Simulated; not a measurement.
This cell of Ga2Pt (fluorite type, space group Fm-3m) is off equilibrium:

```xyz
3
Lattice="0.0000 2.9535 2.9535 2.9535 0.0000 2.9535 2.9535 2.9535 0.0000" Properties=species:S:1:pos:R:3 pbc="T T T"
Ga     4.4303     4.4303     4.4303
Ga     1.4768     1.4768     1.4768
Pt     0.0000     0.0000     0.0000
```

These are PBE (plane waves to 420 eV, PAW, scalar-relativistic) values and carry that method's errors. k mesh 13×13×13 (Γ-centred), Fermi-Dirac smearing 0.05 eV. The energy includes the smearing's −TS. Stress and pressure are positive under compression. Ga2Pt is run without spin polarisation. Ga2Pt was relaxed with its symmetry unable to fall. Spin-orbit coupling is left out, though Pt is heavy. This is a high-temperature form of Ga2Pt.

Question: Give the stress tensor in GPa and the pressure.

Answer: 
```
    6.6      0.0      0.0
    0.0      6.6      0.0
    0.0      0.0      6.6
```
The pressure, a third of the trace, is 6.6 GPa.

Question: It is the relaxed cell scaled evenly to V/V₀ = 0.950, atoms relaxed where free. What is its energy relative to the relaxed cell?

Answer: 17 meV/atom.

(Under strain, the slope of the energy per volume gives the stress and its curvature an elastic modulus.)
